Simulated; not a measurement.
Theory: DFT PBE, scalar-relativistic, plane waves, PAW. All cells share a 420 eV cutoff and Γ-centred k meshes spaced at most 0.3 Å⁻¹ (0.19 for metals, 2π included).

All energies are static (0 K, no zero-point motion). The comparison covers the computed candidates alone. For metals, differences of a few meV/atom aren't resolved. Spin–orbit coupling is left out. No run is spin-polarised.

(1) Which of these relaxed structures of CaBi is the lowest in energy?
A.

```
Ca Bi
1.0
     3.98025    0.00000    0.00000
     0.00000    3.98025    0.00000
     0.00000    0.00000    3.98025
Ca Bi
1 1
Direct
  0.00000 0.00000 0.00000
  0.50000 0.50000 0.50000
```

B.

```
Ca Bi
1.0
     0.00000    3.27011    3.27011
     3.27011    0.00000    3.27011
     3.27011    3.27011    0.00000
Ca Bi
1 1
Cartesian
  0.0000 0.0000 0.0000
  3.2701 3.2701 3.2701
```

C.

```
Ca Bi
1.0
     7.28965    0.00000    0.00000
    -3.64483    6.31302    0.00000
     0.00000    0.00000    4.83404
Ca Bi
3 3
Direct
  0.50000 0.00000 0.00000
  0.50000 0.50000 0.00000
  0.00000 0.50000 0.00000
  0.00000 0.00000 0.00000
  0.33333 0.66667 0.50000
  0.66667 0.33333 0.50000
```

Answers

(1) A. The Pm-3m (No. 221) one; the nearest of the others lies 152 meV/atom higher.

Cost: 5 of the runs behind this (PBE cell relaxation) needed 10 s to 3.4 min of wall time each (median 50 s), on 1 to 4 threads of AMD EPYC 7R43 (Zen 3) or Arm Neoverse V1 (where recorded). Some hosts were shared, so the times are rough. The program was a development build.
